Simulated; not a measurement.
TiPbO$_{3}$:
```xyz
5
Lattice="3.8588 0.0000 0.0000 0.0000 3.8588 0.0000 0.0000 0.0000 4.2696" Properties=species:S:1:pos:R:3 pbc="T T T"
Ti     1.9294     1.9294     2.4899
Pb     0.0000     0.0000     0.5273
O      0.0000     1.9294     2.1090
O      1.9294     0.0000     2.1090
O      1.9294     1.9294     4.2509
```

Relaxed with PBEsol. Special points in fractions of this cell's reciprocal vectors: Γ (0.000, 0.000, 0.000); X (0.000, 0.500, 0.000); M (0.500, 0.500, 0.000); Z (0.000, 0.000, 0.500); R (0.000, 0.500, 0.500); A (0.500, 0.500, 0.500).

Q: List the band energies nearest the valence-band maximum at these points for DFT-PBEsol with spin–orbit coupling with PAW potentials.

A: In eV from the valence-band maximum; about four levels below and three above (degenerate sets whole), none deeper than 8.9 eV; points with the same levels are listed once.

```
k                                below                above
-  -----------------------------------  -------------------
Γ              -1.51 -1.51 -1.45 -1.45  1.69 1.69 2.98 2.98
X                -2.01 -2.01 0.00 0.00  2.60 2.60 3.17 3.17
M              -1.96 -1.96 -0.61 -0.61  2.84 2.84 3.33 3.33
Z              -1.35 -1.35 -0.68 -0.68  1.68 1.68 2.36 2.36
R              -1.14 -1.14 -0.99 -0.99  2.90 2.90 3.51 3.51
A  -0.98 -0.98 -0.97 -0.97 -0.63 -0.63  3.07 3.07 3.28 3.28
```

Space group P4mm. The cell was relaxed with PBEsol under the symmetry of its start; of distortions, only those at the zone centre were tested. No spin polarisation was allowed.

Potentials: the earlier of the program's two PAW sets. The files were generated under PBE; for other functionals the program regenerates the frozen cores, and for LDA and PBEsol the local potential too.
